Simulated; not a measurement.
## SiRh₃: energy from the work of forces and stress

```yaml
crystal:
  lattice:
    - [-1.93357, 1.93357, 3.66934]
    - [1.93357, -1.93357, 3.66934]
    - [1.93357, 1.93357, -3.66934]
  atoms:
    - { symbol: Si, position: [0.00000, 0.00000, 0.00000] }
    - { symbol: Rh, position: [0.75000, 0.25000, 0.50000] }
    - { symbol: Rh, position: [0.25000, 0.75000, 0.50000] }
    - { symbol: Rh, position: [0.50000, 0.50000, 0.00000] }
```

These are results of an electronic-structure code, DFT PBEsol, scalar-relativistic, plane waves, PAW, not measurements.

Cutoff 420 eV; k points 16×16×16 on the computed 4-atom cell (Γ-centred); Gaussian smearing, width 0.10 eV; no spin polarisation.

At the start the stress (GPa, compression positive, xx yy zz yz xz xy) is -10.92 -10.92 -10.34 0.00 0.00 0.00 and all forces are under 0.005 eV/Å. Each variant moves atoms by u and then strains the cell by ε, so an atom ends at (r + u)(1 + ε); shears are tensor components, each standing twice in ε. The starting volume is 54.87 Å³.

Variant 1: strain (xx yy zz yz xz xy, %) 2.99 2.99 8.98 0.00 0.00 0.00. There the stress is -29.77 -29.77 -35.96 0.00 0.00 0.00 GPa.

Variant 2: strain (xx yy zz yz xz xy, %) -2.63 -2.63 -4.13 0.00 0.00 0.00. There the stress is 14.51 14.51 18.82 0.00 0.00 0.00 GPa.

Variant 3: strain (xx yy zz yz xz xy, %) 0.83 0.83 -8.17 0.00 0.00 0.00. There the stress is 2.99 2.99 18.85 0.00 0.00 0.00 GPa.

Variant 4: strain (xx yy zz yz xz xy, %) 3.36 3.36 6.36 0.00 0.00 0.00. There the stress is -29.27 -29.27 -32.56 0.00 0.00 0.00 GPa.

Estimate each change of free energy from forces and stresses by the trapezoid rule along the path (r + tu)(1 + tε), t from 0 to 1, and compare with the computed change.

The derivative of the energy along the path is −F·u(1 + tε) for the atoms and −V σ(1 + tε)⁻¹ : ε for the cell, with F, σ and V taken at t (σ positive in compression; 1 eV/Å³ = 160.2 GPa). Averaging t = 0 and t = 1 gives, in meV per atom:
| variant | work on atoms | work on cell | sum | computed |
| --- | --- | --- | --- | --- |
| 1 | 0.0 | 299.8 | 299.8 | 320.7 |
| 2 | 0.0 | 19.2 | 19.2 | 12.6 |
| 3 | 0.0 | 36.7 | 36.7 | 30.8 |
| 4 | 0.0 | 247.1 | 247.1 | 260.0 |

The rule is exact for a quadratic energy surface and overshoots a term ct³ by c/2, so the difference between the last two columns measures the net anharmonic part along the path (terms of opposite sign can cancel, and the finite basis adds a little): 5 to 53 % here.

Timing: 5 timed runs behind this (PBEsol single point; inputs of 4 atoms) took 21 to 31 s of wall time each (median 26 s), on one thread (processor not recorded). The program was a development build.
